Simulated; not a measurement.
# From formation energies to a reaction energy: PO

The calculation used DFT PBE, scalar-relativistic, plane waves, PAW. All cells share a 420 eV cutoff and Γ-centred k meshes spaced at most about 0.3 Å⁻¹ (about 0.25 or finer for metals, 2π included). No spin polarisation.

Formation energies are uncorrected and refer to the elements' standard structures at the same level (O₂ as a molecule). The references include black phosphorus.

All energies are static (0 K, no zero-point motion). Weakly bound directions are ill-defined at this level, which has no dispersion term (PO pmm2). In PO pmm2 an odd number of electrons in the primitive cell allows no gap without spin; a larger cell or a magnetic state could open one. The reference form of P is held partly by dispersion forces, which this level lacks.

A trial sheet of PO (reached from: BN type, changed on relaxing; relaxed: layer group pmm2 (No. 23), a = 2.792 Å, b = 2.603 Å, γ = 90.0°, thickness 1.07 Å between the outermost nuclei) has a formation energy of -0.790 eV/atom. At its composition the lowest mixture among the elements and 2 reference phases computed alike (known compounds that weren't computed, and may change it: P2O9, P4O7) consists of these:

```csv
phase,source,ΔE_f (eV/atom)
P (solid),element,-0.001
P2O5 (Fdd2),COD,-1.931
```

The lowest database cell of P (-0.001) lies slightly below the reference, hence the non-zero entry.

Question: Write the balanced decomposition and find its energy per atom, per formula unit and per mole of formula units.

Answer: Balancing P and O gives 5 PO → 3 P + P2O5. The left side holds 10 atoms, and the products take 3/10 (P) and 7/10 (P2O5) of them. The mixture therefore lies at 3/10 × (-0.001) + 7/10 × (-1.931) = -1.352 eV/atom. The reaction energy is -1.352 − (-0.790) = -0.562 eV/atom. Times 2 atoms that is -1.124 eV per PO, and times 96.485 it is -108 kJ per mole of PO. Decomposition is downhill, so the trial structure is unstable against this mixture. The rivals are bulk phases, so the margin includes the cost of making a free sheet.
